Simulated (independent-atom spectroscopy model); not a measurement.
## RbCrI₃: ion backscattering

Material: RbCrI₃, density 4.207 g/cm³ (from a DFT-relaxed cell). Calculated for a thin film: kinematic factor at the mean atomic weight, Rutherford cross section in the laboratory frame with L'Ecuyer screening, area = atoms × cross section. Energy loss, isotope splitting and nuclear resonances are left out, resolution is ideal, and atoms about as light as the ion give no peak.

Input settings:

```yaml
task: "rbs"
elements: ["Rb", "Cr", "I"]
counts: [1, 1, 3]
density: 4.207   # g/cm^3
ion: "He"
ion_energy: 1.5   # MeV
scattering_angle: 120   # deg
```

Conditions: 1.5 MeV ⁴He ions, scattering angle 120°.

| energy (keV) | assignment | relative intensity | kinematic factor | cross section (b/sr) |
| --- | --- | --- | --- | --- |
| 1190 | Cr | 6.9 | 0.7934 | 2.33 |
| 1303 | Rb | 16.3 | 0.8688 | 5.55 |
| 1365 | I | 100.0 | 0.9097 | 11.3 |

Task: How do the shares of the listed intensity compare with the atomic fractions?

Result: I: 81.2 % of the intensity, 60.0 % of the atoms; Rb: 13.2 % of the intensity, 20.0 % of the atoms; Cr: 5.6 % of the intensity, 20.0 % of the atoms. The Rutherford cross section grows roughly as Z².
